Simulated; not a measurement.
Input, command and steps of a relaxation.

```yaml
crystal:
  lattice:
    - [3.3899977097, -7.4057148323, 0.0]
    - [3.3899977097, 7.4057148323, 0.0]
    - [0.0, 0.0, 6.1957494464]
  atoms:
    - { symbol: Rb, position: [0.79235047, 0.20764953, 0.75] }
    - { symbol: Rb, position: [0.20764953, 0.79235047, 0.25] }
    - { symbol: Rb, position: [0.4187072623, 0.5812927377, 0.75] }
    - { symbol: Rb, position: [0.5812927377, 0.4187072623, 0.25] }
    - { symbol: As, position: [0.928450587, 0.7168750494, 0.75] }
    - { symbol: As, position: [0.071549413, 0.2831249506, 0.25] }
    - { symbol: As, position: [0.2831249506, 0.071549413, 0.75] }
    - { symbol: As, position: [0.7168750494, 0.928450587, 0.25] }
    - { symbol: Pd, position: [0.0, 0.0, 0.5] }
    - { symbol: Pd, position: [0.0, 0.0, 0.0] }
basis:
  ecutwfc: 420
kpoints:
  mp_grid: { grid: [6, 6, 6] }
hamiltonian:
  xc: pbe
scf:
  occupations: { method: gaussian, width: 0.02 }
output:
  forces: true
  stress: true
  eigenvalues: true
relax:
  adjacent_minimum: "off"
  f_tol: 0.01
  max_steps: 30
  cell: { stress_tol: 0.1, fix: [volume] }
```

```bash
dft run input.yaml --threads 2 --pin off --max-ram 5120MiB --backend cpu --events-out ev --progress --plain --runs-dir out
```

Theory: DFT PBE, scalar-relativistic, plane waves, PAW.

The volume is held at 0.97 times that of the relaxed cell.

Of 4 frames 3 are shown, positions in Å and forces in eV/Å; the SCF threshold varies from step to step. Steps run on the plane waves of an earlier cell, with a Pulay correction in the pressure. The basis is chosen afresh for the last frame, the zero of the energies, and at times for earlier ones too; energy and pressure step there, also at an unchanged geometry.

```xyz
10
Lattice="3.3900 -7.4057 0.0000 3.3900 7.4057 0.0000 0.0000 0.0000 6.1957" Properties=species:S:1:pos:R:3:forces:R:3 pbc="T T T" step=1 free_energy_over_end_meV_per_atom=1.73 pressure_GPa=1.19
Rb    3.3900   -4.3301    4.6468    0.0000    0.0297    0.0000
Rb    3.3900    4.3301    1.5489    0.0000   -0.0297    0.0000
Rb    3.3900    1.2041    4.6468    0.0000    0.0400    0.0000
Rb    3.3900   -1.2041    1.5489    0.0000   -0.0400    0.0000
As    5.5777   -1.5669    4.6468   -0.3273   -0.1888    0.0000
As    1.2023    1.5669    1.5489    0.3273    0.1888    0.0000
As    1.2023   -1.5669    4.6468    0.3273   -0.1888    0.0000
As    5.5777    1.5669    1.5489   -0.3273    0.1888    0.0000
Pd    0.0000    0.0000    3.0979    0.0000    0.0000    0.0000
Pd    0.0000    0.0000    0.0000    0.0000    0.0000    0.0000
10
Lattice="3.3843 -7.4064 0.0000 3.3843 7.4064 0.0000 0.0000 0.0000 6.2056" Properties=species:S:1:pos:R:3:forces:R:3 pbc="T T T" step=2 free_energy_over_end_meV_per_atom=0.03 pressure_GPa=0.61
Rb    3.3843   -4.3292    4.6542    0.0000   -0.0030    0.0000
Rb    3.3843    4.3292    1.5514    0.0000    0.0030    0.0000
Rb    3.3843    1.2156    4.6542    0.0000    0.0230    0.0000
Rb    3.3843   -1.2156    1.5514    0.0000   -0.0230    0.0000
As    5.5552   -1.5888    4.6542    0.0008    0.0021    0.0000
As    1.2135    1.5888    1.5514   -0.0008   -0.0021    0.0000
As    1.2135   -1.5888    4.6542   -0.0008    0.0021    0.0000
As    5.5552    1.5888    1.5514    0.0008   -0.0021    0.0000
Pd    0.0000    0.0000    3.1028    0.0000    0.0000    0.0000
Pd    0.0000    0.0000    0.0000    0.0000    0.0000    0.0000
10
Lattice="3.3825 -7.4098 0.0000 3.3825 7.4098 0.0000 0.0000 0.0000 6.2062" Properties=species:S:1:pos:R:3:forces:R:3 pbc="T T T" step=4 free_energy_over_end_meV_per_atom=0.00 pressure_GPa=0.60
Rb    3.3825   -4.3321    4.6546    0.0000   -0.0019    0.0000
Rb    3.3825    4.3321    1.5515    0.0000    0.0019    0.0000
Rb    3.3825    1.2253    4.6546    0.0000    0.0095    0.0000
Rb    3.3825   -1.2253    1.5515    0.0000   -0.0095    0.0000
As    5.5512   -1.5884    4.6546    0.0004    0.0020    0.0000
As    1.2137    1.5884    1.5515   -0.0004   -0.0020    0.0000
As    1.2137   -1.5884    4.6546   -0.0004    0.0020    0.0000
As    5.5512    1.5884    1.5515    0.0004   -0.0020    0.0000
Pd    0.0000    0.0000    3.1031    0.0000    0.0000    0.0000
Pd    0.0000    0.0000    0.0000    0.0000    0.0000    0.0000
```

Time: 3.2 min on 2 threads of Arm Neoverse V1 (shared host), peak memory 1.2 GiB.